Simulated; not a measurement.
**Al2O3 and its competing phases**

Theory: DFT PBE, scalar-relativistic, plane waves, PAW. Settings: cutoff 420 eV, Γ-centred meshes spaced at most about 0.3 Å⁻¹ (2π included), Gaussian smearing. No spin polarisation.

Energies over the elements count from the elements' standard structures at the same level (O₂ as a molecule), with no fitted energy shifts.

These are static total energies at zero pressure.

The competitors are the elements and 4 reference phases of this chemical system (from databases or known types: Al11O18, Al2O, Al2O3, AlO2), relaxed at the same level; some compounds that the Crystallography Open Database lists (AlO) aren't among them, so the margin is a lower bound.

The candidate was reached from: a relaxed cell, shaken at random and relaxed again.

```yaml
crystal:
  lattice:
    - [-1.35259, 4.39160, 2.51311]
    - [1.35259, -4.39160, 2.51311]
    - [1.35259, 4.39160, -2.51311]
  atoms:
    - { symbol: Al, position: [0.12372, 0.28497, 0.83875] }
    - { symbol: Al, position: [0.44622, 0.28497, 0.16125] }
    - { symbol: O, position: [0.25451, 0.75451, 0.50000] }
    - { symbol: O, position: [0.20568, 0.96146, 0.24422] }
    - { symbol: O, position: [0.71724, 0.96146, 0.75578] }
```

**Question.** Where does it stand against these competitors?

**Answer.** Not the lowest form: another structure of the same formula lies lower. Its formation energy is -2.868 eV/atom. The lowest competing phase at this composition is this:

```json
{"phase": "Al2O3", "space group": "R-3c (No. 167)", "source": "Materials Project", "share of atoms": "1.0000", "ΔE_f (eV/atom)": "-2.978"}
```

The candidate lies 110 meV/atom above this phase. Its margin to the true hull is at least that. The candidate matches no cell in the subsets of the Crystallography Open Database and the Materials Project at hand. It is metastable at best. Whether it is a true minimum wasn't tested by phonons.
